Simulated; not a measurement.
## AuCu3-type Mg3Pa

Method: PBE+U (U_eff = 3 eV on Pa 5f), scalar-relativistic; collinear spin; PAW, 420 eV, 4×4×4 k-mesh, Gaussian smearing of 0.05 eV. The datasets are the program's generated set soft_2.

```
CELL_PARAMETERS angstrom
4.69329 0.00000 0.00000
0.00000 4.69329 0.00000
0.00000 0.00000 4.69329
ATOMIC_POSITIONS crystal
Pa 0.00000 0.00000 0.00000
Mg 0.00000 0.50000 0.50000
Mg 0.50000 0.50000 0.00000
Mg 0.50000 0.00000 0.50000
```

The structure was built from a prototype; whether the compound forms in it isn't claimed.

Starting moments: Pa 1.4 μB on each such atom, all parallel.

Two runs on this cell, alike but for how the open shells were started and searched, both converged. The ends of their outputs, energies left out:

Run A:

```
Magnetization: 1.6053 μB (22.3026 up, 20.6974 down)
Absolute magnetization: 1.6374 μB (∫|ρ↑−ρ↓|, with the PAW one-centre terms)
Per-site moments (μB) at R_I (Å): [(1.12310, 1.36895), (0.05291, 1.36895), (0.05291, 1.36895), (0.05291, 1.36895)]
Entropy (-TS):   -0.005127 eV (-1.282 meV/atom)
Fermi energy:    8.256733 eV
--- Stress (GPa, compression-positive) ---
       -0.219105       0.000000       0.000000
        0.000000      -0.219105       0.000000
        0.000000       0.000000      -0.219105
  P = ⅓ Tr σ = -0.2191 GPa (-2.191 kbar)
--- Löwdin populations: 4 sites ---
  site symbol       q [e]    m [muB]
     0     Pa     15.1388     1.5472
     1     Mg      9.0478    -0.0072
     2     Mg      9.0478    -0.0072
     3     Mg      9.0478    -0.0072
--- Occupation matrices: 1 shell (run DFT+U table (all-electron-ortho-atomic); ε = 2.17e-4) ---
  Pa0 f_5F up     Tr n = 1.0829  λ = 0.010 0.010 0.010 0.022 0.022 0.022 0.989  [3× z(x2-y2) 0.33 (T2u 1.00) T2u(1.00) | 3× z3 0.33 (T1u 1.00) T1u(1.00) | xyz 1.00 (A2u 1.00) A2u(1.00)]
  Pa0 f_5F dn     Tr n = 0.0731  λ = 0.009 0.010 0.010 0.010 0.011 0.011 0.011  [xyz 1.00 (A2u 1.00) A2u(1.00) | 3× z(x2-y2) 0.33 (T2u 1.00) T2u(1.00) | 3× z3 0.33 (T1u 1.00) T1u(1.00)]
```

Run B:

```
Magnetization: 1.5750 μB (22.2875 up, 20.7125 down)
Absolute magnetization: 1.5913 μB (∫|ρ↑−ρ↓|, with the PAW one-centre terms)
Per-site moments (μB) at R_I (Å): [(1.12648, 1.36895), (0.06221, 1.36895), (0.06221, 1.36895), (0.03347, 1.36895)]
Entropy (-TS):   -0.006791 eV (-1.698 meV/atom)
Fermi energy:    8.259786 eV
--- Stress (GPa, compression-positive) ---
        0.249085       0.000000       0.000000
        0.000000      -0.609947      -0.000001
        0.000000      -0.000001       0.249084
  P = ⅓ Tr σ = -0.0373 GPa (-0.373 kbar)
--- Löwdin populations: 4 sites ---
  site symbol       q [e]    m [muB]
     0     Pa     15.1340     1.5235
     1     Mg      9.0470    -0.0101
     2     Mg      9.0470    -0.0101
     3     Mg      9.0444    -0.0071
--- Occupation matrices: 1 shell (run DFT+U table (all-electron-ortho-atomic); ε = 3.87e-4) ---
  Pa0 f_5F up     Tr n = 1.0876  λ = 0.011 0.011 0.017 0.017 0.018 0.021 0.992  [2× z(x2-y2) 0.50 (T2u 1.00) T2u(1.00) | 2× z3 0.50 (T1u 1.00) T1u(1.00) | xyz 1.00 (A2u 1.00) A2u(1.00) | y(3x2-y2) 0.63 (T1u 1.00) T1u(1.00) | yz2 0.63 (T2u 1.00) T2u(1.00)]
  Pa0 f_5F dn     Tr n = 0.0724  λ = 0.007 0.010 0.010 0.011 0.011 0.012 0.012  [yz2 0.63 (T2u 1.00) T2u(1.00) | 2× z(x2-y2) 0.47 (T2u 0.95) T2u(0.95) | 4× xyz 0.25 (T1u 0.72) T1u(0.72)]
```

(1) Which run ended in a state above the other, and by how much?

(2) How was each started, and what does that suggest?

Answers:

(1) Run B, by 9.9 meV/atom. The Hubbard penalty (U/2) Σ λ(1 − λ), summed over the shells' natural occupations, is 0.26 eV in it and 0.26 eV in the other, beside a total difference of 0.04 eV a cell: the difference lies mostly elsewhere, in which orbitals are filled and how they bond. In the program's symmetry labels (of the site's group or the nearest higher one, in the neighbours' frame), the partly filled channel of Pa holds 1.0 in T2u in the higher state and 1.0 in A2u in the lower.

(2) The higher one: typed occupation matrices (real harmonics drawn at random), symmetry off. The lower one: carried from the relaxation. That state was reached by 5 of 6 converged starts: carried from the relaxation; from atoms, symmetry kept, no search for lower states; from atoms, default search; typed occupation matrices (random orbitals), symmetry off; from atoms, wider search. Convergence alone doesn't show that the lowest state was found, so several starts are run and the lowest energy is kept.

λ are the eigenvalues of the shell's occupation matrix; the brackets give the leading real orbital and the representation of each set, with weights.

These numbers lack spin–orbit coupling. Site moments are of spin, integrated over atomic spheres. A U this large suits insulating oxides and halides; in metallic or weakly ionic compounds it tends to overlocalise the f shell and to swell the cell, often by several per cent. Moments, order and f weight that it makes in a metal aren't predictions. The k-mesh is coarse, so small energy differences aren't converged.

Cost: 7 of the runs behind this (inputs of 4 atoms) took 6.3 s to 2.5 min of wall time each (median 12 s), on 2 threads (processor not recorded). The program was a development build.
